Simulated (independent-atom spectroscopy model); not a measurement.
## X-ray reflectivity of Al / Si

Simulated: specular X-ray reflectivity by Parratt recursion with Névot-Croce roughness and Henke factors; no beam divergence or background; θ is the grazing angle of incidence, not 2θ. Photon energy 8047.8 eV; layers from the top.

```
layer  density (g/cm³)  thickness (nm)  roughness of its top (nm)
   Al             2.53            18.1                       0.11
   Si             2.33       substrate                       0.37
```

(θ (°), log₁₀ R): (0.100, -0.01), (0.150, -0.01), (0.200, -0.03), (0.250, -0.68), (0.300, -1.36), (0.350, -1.76), (0.400, -1.99), (0.450, -2.22), (0.500, -2.49), (0.550, -2.69), (0.600, -2.81), (0.650, -2.93), (0.700, -3.10), (0.750, -3.27), (0.800, -3.37), (0.850, -3.44), (0.900, -3.53), (0.950, -3.67), (1.000, -3.79), (1.050, -3.85), (1.100, -3.90), (1.150, -3.99), (1.200, -4.10), (1.250, -4.19), (1.300, -4.23), (1.350, -4.27), (1.400, -4.35), (1.450, -4.45), (1.500, -4.51), (1.550, -4.54), (1.600, -4.57), (1.650, -4.65), (1.700, -4.74), (1.750, -4.78), (1.800, -4.80), (1.850, -4.84), (1.900, -4.92), (1.950, -4.99), (2.000, -5.02), (2.050, -5.04), (2.100, -5.08), (2.150, -5.15), (2.200, -5.21), (2.250, -5.23), (2.300, -5.25), (2.350, -5.29), (2.400, -5.35), (2.450, -5.40), (2.500, -5.43), (2.550, -5.44)

The reflectivity stays below one half from 0.25° on. Away from its ends the grid shows no minima deeper than 0.02 in log₁₀ R, and log₁₀ R is -5.4 at 2.55°.
